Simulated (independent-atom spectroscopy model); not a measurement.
## X-ray reflectivity of BaTiO₃ / PbS / Si / GaAs

Simulated: specular X-ray reflectivity by Parratt recursion with Névot-Croce roughness and Henke factors; no beam divergence or background; θ is the grazing angle of incidence, not 2θ. Photon energy 6930.3 eV; layers from the top.

```
 layer  density (g/cm³)  thickness (nm)  roughness of its top (nm)
BaTiO₃             5.99            54.6                       0.17
   PbS             7.52            5.81                       0.12
    Si             2.06            4.19                       0.23
  GaAs             5.32       substrate                       0.66
```

(θ (°), log₁₀ R): (0.070, -0.02), (0.090, -0.03), (0.110, -0.04), (0.130, -0.04), (0.150, -0.05), (0.170, -0.06), (0.190, -0.07), (0.210, -0.08), (0.230, -0.09), (0.250, -0.10), (0.270, -0.12), (0.290, -0.14), (0.310, -0.17), (0.330, -0.20), (0.350, -0.26), (0.370, -0.36), (0.390, -0.52), (0.410, -0.73), (0.430, -0.87), (0.450, -1.06), (0.470, -1.17), (0.490, -1.21), (0.510, -1.55), (0.530, -1.41), (0.550, -1.46), (0.570, -1.93), (0.590, -1.67), (0.610, -1.60), (0.630, -2.11), (0.650, -2.05), (0.670, -1.75), (0.690, -2.04), (0.710, -2.55), (0.730, -2.03), (0.750, -2.01), (0.770, -2.53), (0.790, -2.52), (0.810, -2.17), (0.830, -2.34), (0.850, -2.84)

The reflectivity stays below one half from 0.37° on. Away from its ends the grid shows 5 minima deeper than 0.02 in log₁₀ R, and log₁₀ R is -2.8 at 0.85°. Above the critical angle this step would barely resolve the fastest fringes.
